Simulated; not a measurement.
BeCdO2 in space group P3m1 (No. 156; Cd on 1b, O on 1b, Be on 1c, O on 1c) under volume change, the unnamed program at the r²SCAN level (PAW), shape and atoms relaxed at each volume.

| V (Å³/atom) | E − E(relaxed) (meV/atom) | P (GPa) | gap on the k-mesh (eV) |
|---|---|---|---|
| 9.979 | ___ | ___ | ___ |
| 10.308 | 16.4 | 8.46 | 1.20 |
| 10.637 | 3.9 | 3.89 | 1.23 |
| 10.966 | 0.0 | 0.00 | 1.26 |
| 11.295 | ___ | ___ | ___ |
| 11.624 | 13.3 | -6.15 | 1.32 |
| 11.953 | 28.5 | -8.59 | 1.34 |

Q: Some entries are withheld; supply them.

A: 
- 9.979, E − E(relaxed) (meV/atom): 39.2
- 9.979, P (GPa): 13.84
- 9.979, gap on the k-mesh (eV): 1.17
- 11.295, E − E(relaxed) (meV/atom): 3.5
- 11.295, P (GPa): -3.31
- 11.295, gap on the k-mesh (eV): 1.29

Q: What does a third-order Birch–Murnaghan fit give for V₀, B₀ and B′?

A: V₀ = 10.97 Å³/atom, B₀ = 120 GPa, B′ = 4.3.

Q: How does the gap respond to pressure near equilibrium?

A: dE_g/d ln V ≈ 0.9 eV, so dE_g/dP = −(dE_g/d ln V)/B₀ ≈ -7.9 meV/GPa (for the gap sampled on this mesh).

The start of the workflow was typed in or built on a structure type; neither database checked (COD, Materials Project) lists it. Its standing as an ambient phase is unchecked. Symmetry was held in the r²SCAN relaxation; its stability against distortions is not shown here. Scalar-relativistic: spin–orbit coupling is off unless named, which matters more the heavier the elements.

Potentials: the earlier of the program's two PAW sets. The files were generated under PBE; for other functionals the program regenerates the frozen cores, and for LDA and PBEsol the local potential too.
